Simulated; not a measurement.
RbGdSe2:
```xyz
4
Lattice="2.1349 1.2326 7.9493 -2.1349 1.2326 7.9493 0.0000 -2.4652 7.9493" Properties=species:S:1:pos:R:3 pbc="T T T"
Se     0.0000     0.0000     5.5442
Se     0.0000     0.0000    18.3038
Gd     0.0000     0.0000    11.9240
Rb     0.0000     0.0000     0.0000
```
Starting moments (μB, in the order of the atoms Se Se Gd Rb): 0.0 0.0 7.1 0.0.

Relaxed with r²SCAN.

**Question.** Which orbitals make up the states near the band edges in r²SCAN in a plane-wave PAW code?

**Answer.** Top 1 eV of the valence band: Se 4p 91 %. Bottom 1 eV of the conduction band: Gd 4f 85 %, Gd 5d 11 %. Projections are on Löwdin-orthogonalised atomic valence shells; empty p or d shells of many metals are not among them.

**Question.** Tabulate the density of states.

**Answer.** States/eV per cell of 4 atoms, in 0.25 eV bins, energy from the valence-band maximum.

```csv
E (eV),total,Gd 4f,Se 4p,Gd 5d
-7.87,0.00,0.00,0.00,0.00
-7.62,0.00,0.00,0.00,0.00
-7.37,0.00,0.00,0.00,0.00
-7.12,0.00,0.00,0.00,0.00
-6.87,0.00,0.00,0.00,0.00
-6.62,0.00,0.00,0.00,0.00
-6.37,0.00,0.00,0.00,0.00
-6.12,0.00,0.00,0.00,0.00
-5.87,0.00,0.00,0.00,0.00
-5.62,0.00,0.00,0.00,0.00
-5.37,0.00,0.00,0.00,0.00
-5.12,0.00,0.00,0.00,0.00
-4.87,0.00,0.00,0.00,0.00
-4.62,12.56,12.44,0.09,0.00
-4.37,15.44,15.41,0.02,0.00
-4.12,0.00,0.00,0.00,0.00
-3.87,0.00,0.00,0.00,0.00
-3.62,0.00,0.00,0.00,0.00
-3.37,0.00,0.00,0.00,0.00
-3.12,0.33,0.00,0.22,0.06
-2.87,1.98,0.01,1.35,0.30
-2.62,4.20,0.02,3.01,0.51
-2.37,2.60,0.01,1.95,0.32
-2.12,5.48,0.01,4.35,0.74
-1.87,2.59,0.01,2.01,0.45
-1.62,9.04,0.04,6.86,1.86
-1.37,6.15,0.04,4.97,0.91
-1.12,3.63,0.05,3.16,0.25
-0.87,5.82,0.11,5.24,0.25
-0.62,4.09,0.11,3.70,0.14
-0.37,1.83,0.04,1.68,0.05
-0.12,0.26,0.00,0.25,0.01
0.13,0.00,0.00,0.00,0.00
0.38,0.00,0.00,0.00,0.00
0.63,0.00,0.00,0.00,0.00
0.88,0.00,0.00,0.00,0.00
1.13,0.00,0.00,0.00,0.00
1.38,0.00,0.00,0.00,0.00
1.63,0.00,0.00,0.00,0.00
1.88,0.00,0.00,0.00,0.00
2.13,0.13,0.00,0.01,0.10
2.38,1.71,1.00,0.06,0.53
2.63,25.89,23.90,0.24,1.23
2.88,3.42,1.88,0.20,1.13
3.13,1.91,0.14,0.14,1.43
3.38,1.75,0.11,0.14,1.23
3.63,2.28,0.11,0.20,1.50
3.88,2.31,0.06,0.22,1.64
4.13,2.85,0.04,0.22,1.96
4.38,4.39,0.03,0.28,3.20
4.63,2.50,0.04,0.19,1.43
4.88,2.91,0.05,0.23,1.27
5.13,3.50,0.03,0.29,1.57
5.38,5.76,0.03,0.59,2.84
5.63,4.17,0.02,0.37,1.86
5.88,3.55,0.01,0.38,1.26
6.13,5.63,0.02,0.57,1.87
6.38,3.58,0.01,0.35,0.91
6.63,4.42,0.01,0.44,1.15
```

Space group R-3m. The workflow started from an entry of the Crystallography Open Database (COD, 153 K). Whether it is the stable phase at ambient conditions was not checked. Symmetry was held in the r²SCAN relaxation; its stability against distortions is not shown here. The final state is ferromagnetic, the only order run, not a proven ground state. The cell computed holds one magnetic atom, so no antiferromagnetic order was within reach. The Gd 4f shell is half-filled, with all seven electrons of one spin, which leaves no other way to occupy its orbitals within this spin state. No Hubbard U is applied. Scalar-relativistic: spin–orbit coupling is off unless named, which matters more the heavier the elements.

Potentials: the later of the program's two PAW sets.
